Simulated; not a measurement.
Si₂BN in space group R3m (No. 160; B on 3a, N on 3a, Si on 3a, Si on 3a), plane-wave PAW PBEsol, all energies at zero smearing, with the estimated change up to a 700 eV cutoff added, with one set of potentials and settings (totals compare only within such a set). Cell of 4 atoms (1 B, 1 N, 2 Si): -1774.259 eV.

```tsv
element	reference phase	E (eV/atom)
B	R-3m, 12 atoms in the cell	-152.6704
N	Pa-3, 8 atoms in the cell	-378.4910
Si	Fd-3m, 2 atoms in the cell	-621.4938
```

Formation energy per atom, worked out: (-1774.259 − 1×(-152.6704) − 1×(-378.4910) − 2×(-621.4938))/4 = -0.027 eV/atom (-3 kJ per mol of atoms), at 0 K, without zero-point energy or fitted corrections.

The start of the workflow was typed in or built on a structure type; neither database checked (COD, Materials Project) lists it. Whether it is the stable phase at ambient conditions was not checked. Symmetry was held in the PBEsol relaxation; whether a distortion lowers the energy is not shown. The references are the lowest solids computed at this level, not always the standard phases (solids in place of the gases).

Potentials: the earlier of the program's two PAW sets. The files were generated under PBE; for other functionals the program regenerates the frozen cores, and for LDA and PBEsol the local potential too.
